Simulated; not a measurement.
## ScAl₂ and its competing phases

Level of theory: DFT PBE, scalar-relativistic, plane waves, PAW. Settings: cutoff 420 eV, Γ-centred meshes spaced at most about 0.3 Å⁻¹, and about 0.25 Å⁻¹ or finer for metals (2π included), Gaussian smearing. No spin polarisation.

Energies over the elements count from the elements' standard structures at the same level, with no fitted energy shifts.

These are static total energies at zero pressure.

The competitors are the elements and 5 reference phases of this chemical system (from databases or known types: Sc2Al, Sc3Al, ScAl, ScAl2, ScAl3), relaxed at the same level; other known phases may be missing.

The candidate was reached from: HfH2 type (I4/mmm).

```
Sc Al
1.0
    -2.45251    2.45251    2.87115
     2.45251   -2.45251    2.87115
     2.45251    2.45251   -2.87115
Sc Al
1 2
Direct
  0.00000 0.00000 0.00000
  0.75000 0.25000 0.50000
  0.25000 0.75000 0.50000
```

Problem. Is it stable, and against what?

Solution. Not the lowest form: another structure of the same formula lies lower. Its formation energy is 0.182 eV/atom. The lowest competing phase at this composition is this:

```tsv
phase	space group	source	share of atoms	ΔE_f (eV/atom)
ScAl2	Fd-3m (No. 227)	Materials Project	1.0000	-0.483
```

The candidate lies 0.67 eV/atom above this phase (0.66 eV/atom from unrounded values). The candidate matches no cell in the subsets of the Crystallography Open Database and the Materials Project at hand. A phase this far over the hull is unlikely to be made.
